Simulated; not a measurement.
Input file for the unnamed code:

Unnamed-code input:
```yaml
crystal:
  lattice:
    - [7.1041078722, 0.0, 0.0]
    - [0.0, 7.1041078722, 0.0]
    - [0.0, 0.0, 3.711281907]
  atoms:
    - { symbol: Zr, position: [0.1739792511, 0.6739792511, 0.5] }
    - { symbol: Zr, position: [0.8260207489, 0.3260207489, 0.5] }
    - { symbol: Zr, position: [0.3260207489, 0.1739792511, 0.5] }
    - { symbol: Zr, position: [0.6739792511, 0.8260207489, 0.5] }
    - { symbol: Zr, position: [0.0, 0.0, 0.0] }
    - { symbol: Zr, position: [0.5, 0.5, 0.0] }
    - { symbol: Si, position: [0.6218534889, 0.1218534889, 0.0] }
    - { symbol: Si, position: [0.3781465111, 0.8781465111, 0.0] }
    - { symbol: Si, position: [0.8781465111, 0.6218534889, 0.0] }
    - { symbol: Si, position: [0.1218534889, 0.3781465111, 0.0] }
kpoints:
  mp_grid: { grid: [6, 6, 11] }
hamiltonian:
  xc: r2scan
  pseudopotentials: { kind: paw }
scf:
  occupations: { method: gaussian, width: 0.05 }
relax:
  f_tol: 0.01
  max_steps: 60
  cell: { stress_tol: 0.015 }
output: { eigenvalues: true }
```

Output (shortened):

```
Relaxation: its limit of steps is 60 (relax.max_steps)
Pseudopotentials: kind: paw
Pseudopotential: Zr, paw, valence charge 12
Pseudopotential: Si, paw, valence charge 4
Functional definition: r2SCAN
Crystal: 10 atoms, lattice volume = 187.302 Å³
Basis set: ecut = 500 eV, 4769 PW (Γ), exchange–correlation on 216×216×120 points (64 copies of the dense FFT grid, shifted against one another)
Bands: 54, of which v1, the nominal top of the filled ones, is band 44 counted from 1 (43 counted from 0)
Symmetry: 16 space group operations
Space group: P4/mbm (ITA 127), of the structure as read, at distance tolerance 5.7e-5 Å
k-points: 60 of 396
PAW frozen core: Zr, regenerated for the run's functional
PAW frozen core: Si, regenerated for the run's functional
Initial wavefunctions: pseudopotential atomic-orbital guess
Eigensolver: davidson
Functional: x = r2scan, c = r2scan; τ floored in thin density (d = 2e-4 eV/Å³)
all-band conjugate gradients solve this SCF's bands
SCF 1 converged in 7 iterations: F = -27735.765882 eV  dr2 = 3.20e-8
relax step   1: F+E_penalty+E_count = -27735.76588244 eV  Δ(F+E_penalty+E_count) = +0.000e0 eV  max|allowed force component| = 7.483e-3 eV/Å  Δτ_max = 0.0000 Å  P = -0.037 GPa  Ω = 187.302 Å³  (7 SCF iters, dr2 threshold 1.00e-7 eV, accepted)
density extrapolation: transplant  |δρ|_rms = 2.598e-2 e/Å³  SAD shift = 3.334e-3 e/Å³
Crystal: 10 atoms, lattice volume = 187.084 Å³
Basis set: ecut = 500 eV, 4753 PW (Γ), exchange–correlation on 216×216×120 points (64 copies of the dense FFT grid, shifted against one another)
Initial density: handed on by an earlier stage of this run
Initial wavefunctions: those handed on with the density
SCF 2 converged in 5 iterations: F = -27735.765912 eV  dr2 = 1.30e-8
relax step   2: F+E_penalty+E_count = -27735.76591249 eV  Δ(F+E_penalty+E_count) = -3.005e-5 eV  max|allowed force component| = 1.673e-2 eV/Å  Δτ_max = 0.0029 Å  P = +0.107 GPa  Ω = 187.084 Å³  energy of the carried Pulay correction = +9.951e-5 eV  (5 SCF …
density extrapolation: transplant  |δρ|_rms = 2.597e-2 e/Å³  SAD shift = 2.073e-3 e/Å³
Crystal: 10 atoms, lattice volume = 187.236 Å³
SCF 3 converged in 8 iterations: F = -27735.765999 eV  dr2 = 1.50e-12
relax step   3: F+E_penalty+E_count = -27735.76599932 eV  Δ(F+E_penalty+E_count) = -1.169e-4 eV  max|allowed force component| = 3.684e-3 eV/Å  Δτ_max = 0.0011 Å  P =  0.000 GPa  Ω = 187.236 Å³  energy of the carried Pulay correction = +3.012e-5 eV  (8 SCF iters, accepted)
Crystal: 10 atoms, lattice volume = 187.236 Å³
Initial wavefunctions: pseudopotential atomic-orbital guess (no wavefunctions were taken with the density)
SCF 4 converged in 4 iterations: F = -27735.765976 eV  dr2 = 1.86e-12
relax step   4: F+E_penalty+E_count = -27735.76597602 eV  Δ(F+E_penalty+E_count) = +2.330e-5 eV  max|allowed force component| = 3.684e-3 eV/Å  Δτ_max = 0.0000 Å  P =  0.000 GPa  Ω = 187.236 Å³  stress off target by 1.07e-2 GPa  SCF on the basis re-selected at …
SCF converged after 4 iterations
Stability not checked: this state was not tested for a lower state beside it, because too few of the mixer's solves of this state at the end of the SCF gave a …
Free energy (F): -27735.765976 eV
Harris-Foulkes:  -27735.765976 eV  (|F-HF|=7.28e-12)
Internal energy: -27735.755971 eV  (E = F + TS)
E sigma→0 (E₀):  -27735.760974 eV
Entropy (-TS):   -0.010005 eV (-1.000 meV/atom)
Fermi energy:    13.307985 eV
--- Per-component energies (eV) ---
  E_band       = -548.965256
  E_kinetic    = 2165.331606
  E_local      = -3936.637133  (includes V_loc(G=0)·N_el)
  E_nonlocal   = 573.884172
  E_hartree    = 1267.754254
  E_xc         = -1146.891333
  E_vxc        = -1474.771658  (∫ρ·V_xc dr)
  E_paw        = -19903.282592  (= ΣΔE_a)
  E_vpaw       = -494.659229  (= ΣTr[D̂ρ^β])
  E_aug_tail   = 0.000071  (compensation charges beyond the density's cutoff)
  E_vtau       = 82.378418  (kinetic-family band-sum trace: ∫τ·v_τ [+ j·A + Jᵃ·Aᵃ] dr)
  E_ewald      = -6754.620834
  E_core_change = -1.294182  (= ΣΔE_core)
  E_smearing   = -0.010005  (= −TS)
  E_closure    = 0.000000  (closes the sum)
  Σ components = -27735.765976   (vs F -27735.765976, Δ=0.00e0)
--- Forces (eV/Å), atoms counted from 1 ---
  atom   1  Zr     0.00096266     0.00096266     0.00000000
  atom   2  Zr    -0.00096266    -0.00096266     0.00000000
  atom   3  Zr    -0.00096266     0.00096266     0.00000000
  atom   4  Zr     0.00096266    -0.00096266     0.00000000
  atom   5  Zr     0.00000000     0.00000000     0.00000000
  atom   6  Zr     0.00000000     0.00000000     0.00000000
  atom   7  Si     0.00368443     0.00368443     0.00000000
  atom   8  Si    -0.00368443    -0.00368443     0.00000000
  atom   9  Si    -0.00368443     0.00368443     0.00000000
  atom  10  Si     0.00368443    -0.00368443     0.00000000
  max |Σ_I F_I| component: 1.73e-17 eV/Å
--- Stress (GPa, compression-positive) ---
        0.005222       0.000000       0.000000
        0.000000       0.005222       0.000000
        0.000000       0.000000      -0.010747
  P = ⅓ Tr σ = -0.0001 GPa (-0.001 kbar)
  The stress holds the Pulay correction. Without it, at fixed plane waves, as pw.x and ABINIT print it: P = -0.0728 GPa
  The stress includes an estimate of the error left by incomplete SCF convergence (largest component  0.0000 GPa …
--- Band table (eV; the first three rows and the last of 60) ---
  k-point 0: bands = ["-36.7893", "-36.7450", "-36.7441", "-36.7441", "-36.6080", "-36.5807", "-14.4160", "-14.4160", "-14.3340", "-14.2325", "-14.1764", "-14.1482", "-14.1482", "-14.1346", "-14.1016", "-14.1016", "-14.1014", "-14.0040", "-13.9633", …
  k-point 1: bands = ["-36.7867", "-36.7442", "-36.7433", "-36.7433", "-36.6074", "-36.5820", "-14.4028", "-14.4028", "-14.3310", "-14.2437", "-14.1886", "-14.1886", "-14.1728", "-14.1697", "-14.1147", "-14.0941", "-14.0941", "-14.0026", "-13.9394", …
  k-point 2: bands = ["-36.7795", "-36.7423", "-36.7414", "-36.7414", "-36.6056", "-36.5855", "-14.3663", "-14.3663", "-14.3228", "-14.2681", "-14.2634", "-14.2634", "-14.2445", "-14.1698", "-14.1503", "-14.0839", "-14.0839", "-13.9990", "-13.8969", …
  k-point 59: bands = ["-36.7445", "-36.7445", "-36.7354", "-36.7354", "-36.5995", "-36.5995", "-14.4738", "-14.4738", "-14.3250", "-14.3250", "-14.2597", "-14.2597", "-14.2260", "-14.2260", "-14.0862", "-14.0862", "-14.0597", "-14.0597", "-13.9895", …
  band table: 54 of 54 bands, residual norms ≤ 1.0e-3 eV
--- Relaxed structure (3 steps of the walk, 2 accepted, 1 SCFs on fresh bases) ---
  F+E_penalty+E_count = -27735.76597602 eV   max|allowed force component| = 3.684e-3 eV/Å   (the final SCF, on the basis selected at the relaxed cell)
to start a new deck from the relaxed geometry:
  cell:  # Å, volume = 187.2365 Å³
    - [7.105692175134539, 0.0, 0.0]
    - [0.0, 7.105692175134539, 0.0]
    - [0.0, 0.0, 3.7083239148126133]
  atoms:
    - { symbol: Zr, position: [0.1738711694289095, 0.6738711694289096, 0.49999999999999994] }
    - { symbol: Zr, position: [0.8261288305710905, 0.3261288305710906, 0.49999999999999994] }
    - { symbol: Zr, position: [0.3261288305710906, 0.1738711694289095, 0.49999999999999994] }
    - { symbol: Zr, position: [0.6738711694289096, 0.8261288305710905, 0.49999999999999994] }
    - { symbol: Zr, position: [0.0, 0.0, 0.0] }
    - { symbol: Zr, position: [0.5, 0.5, 0.0] }
    - { symbol: Si, position: [0.6218910264349867, 0.12189102643498675, 0.0] }
    - { symbol: Si, position: [0.3781089735650134, 0.8781089735650134, 0.0] }
    - { symbol: Si, position: [0.8781089735650134, 0.6218910264349867, 0.0] }
    - { symbol: Si, position: [0.12189102643498675, 0.3781089735650134, 0.0] }
```

Cost: roughly 5 core-minutes on shared cores.

The workflow started from a Materials Project entry (that database holds measured and hypothetical structures alike); the Crystallography Open Database copy checked does not list it. Whether it is the stable phase at ambient conditions was not checked. The cell was relaxed with r²SCAN under the symmetry of its start; whether a distortion lowers the energy is not shown. No spin polarisation was allowed. Spin–orbit coupling is left out wherever it is not named.

Potentials: the later of the program's two PAW sets.

The unnamed code is a plane-wave DFT program.
